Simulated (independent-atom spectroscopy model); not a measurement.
## X-ray reflectivity of TiSi₂ / CaF₂ / InSb / Al₂O₃

Calculated: specular X-ray reflectivity by Parratt recursion with Névot-Croce roughness and Henke factors; no beam divergence or background; θ is the grazing angle of incidence, not 2θ. Photon energy 6930.3 eV; layers from the top.

```
layer  density (g/cm³)  thickness (nm)  roughness of its top (nm)
TiSi₂             3.53            10.1                        0.2
 CaF₂              2.9            41.6                       0.92
 InSb             5.49            13.7                       0.27
Al₂O₃             3.95       substrate                       0.73
```

```
θ (°)  log₁₀ R
 0.07    -0.01
 0.09    -0.02
 0.11    -0.02
 0.13    -0.03
 0.15    -0.03
 0.17    -0.04
 0.19    -0.04
 0.21    -0.05
 0.23    -0.06
 0.25    -0.08
 0.27    -0.11
 0.29    -0.28
 0.31    -0.30
 0.33    -1.05
 0.35    -0.52
 0.37    -0.70
 0.39    -1.84
 0.41    -0.87
 0.43    -1.02
 0.45    -2.02
 0.47    -1.61
 0.49    -1.43
 0.51    -1.74
 0.53    -2.32
 0.55    -2.33
 0.57    -2.00
 0.59    -1.98
 0.61    -2.46
 0.63    -3.07
 0.65    -2.17
 0.67    -2.06
 0.69    -2.51
 0.71    -3.34
 0.73    -2.40
 0.75    -2.23
 0.77    -2.50
 0.79    -3.05
 0.81    -2.87
 0.83    -2.60
 0.85    -2.59
 0.87    -2.76
 0.89    -3.16
 0.91    -3.28
 0.93    -2.85
 0.95    -2.74
 0.97    -3.04
 0.99    -4.06
 1.01    -3.27
 1.03    -2.91
 1.05    -3.03
```

The reflectivity stays below one half from 0.31° on. Away from its ends the grid shows 9 minima deeper than 0.02 in log₁₀ R, and log₁₀ R is -3.0 at 1.05°. Above the critical angle this step would barely resolve the fastest fringes.
